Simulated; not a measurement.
Mo₂N (anti-anatase, I4_1/amd) under volume change, r²SCAN (plane waves, PAW), shape and atoms relaxed at each volume.

```json
[
 {"V (Å³/atom)": "10.880", "E − E(relaxed) (meV/atom)": "112.9", "P (GPa)": "36.59"},
 {"V (Å³/atom)": "11.239", "E − E(relaxed) (meV/atom)": "?", "P (GPa)": "?"},
 {"V (Å³/atom)": "11.598", "E − E(relaxed) (meV/atom)": "11.2", "P (GPa)": "10.27"},
 {"V (Å³/atom)": "11.957", "E − E(relaxed) (meV/atom)": "0.0", "P (GPa)": "0.00"},
 {"V (Å³/atom)": "12.315", "E − E(relaxed) (meV/atom)": "10.0", "P (GPa)": "-8.70"},
 {"V (Å³/atom)": "12.674", "E − E(relaxed) (meV/atom)": "38.0", "P (GPa)": "-16.07"},
 {"V (Å³/atom)": "13.033", "E − E(relaxed) (meV/atom)": "?", "P (GPa)": "?"}
]
```

Problem. Fill in the missing entries.

Solution. 
- 11.239, E − E(relaxed) (meV/atom): 47.3
- 11.239, P (GPa): 22.35
- 13.033, E − E(relaxed) (meV/atom): 81.0
- 13.033, P (GPa): -22.13

Problem. What does a third-order Birch–Murnaghan fit give for V₀, B₀ and B′?

Solution. V₀ = 11.96 Å³/atom, B₀ = 313 GPa, B′ = 4.5.

The first step of the workflow began from a Materials Project structure, measured or hypothetical; the Crystallography Open Database files this formula in space group No. 141, but the cells were not matched. Its standing as an ambient phase is unchecked. The cell was relaxed with r²SCAN under the symmetry of its start; its stability against distortions is not shown here. The run is not spin-polarised.

Potentials: the earlier of the program's two PAW sets.
